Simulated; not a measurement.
Data:

BeO:
```cif
data_Be2O2
_chemical_formula_sum 'Be2 O2'
_space_group_name_H-M_alt 'P 1'
_space_group_IT_number 1
_cell_length_a 2.66480
_cell_length_b 2.66480
_cell_length_c 4.32949
_cell_angle_alpha 90.000
_cell_angle_beta 90.000
_cell_angle_gamma 120.000
loop_
_space_group_symop_operation_xyz
  'x, y, z'
loop_
_atom_site_label
_atom_site_type_symbol
_atom_site_fract_x
_atom_site_fract_y
_atom_site_fract_z
_atom_site_occupancy
Be1 Be 0.33333 0.66667 0.99998 1
Be2 Be 0.66667 0.33333 0.49998 1
O1 O 0.33333 0.66667 0.37752 1
O2 O 0.66667 0.33333 0.87752 1
```

This is the LDA-relaxed structure.

**Question.** All from plane-wave PAW LDA, unless another level is named. Give the band gap.

**Answer.** 7.94 eV (direct).

**Question.** What about the formation energy from the elements (no fitted shifts)?

**Answer.** -2.94 eV/atom.

**Question.** What about the weight of the conduction-edge state by species (Voronoi cells)?

**Answer.** O 54 %, Be 46 %.

**Question.** Predict the valence-band maximum.

**Answer.** at Γ.

Space group P6_3mc (wurtzite). Symmetry was held in the LDA relaxation; phonons on a q-mesh show no instability. The references are the lowest solids computed at this level, not always the standard phases (solids in place of the gases).

Potentials: the earlier of the program's two PAW sets. The files were generated under PBE; for other functionals the program regenerates the frozen cores, and for LDA and PBEsol the local potential too.
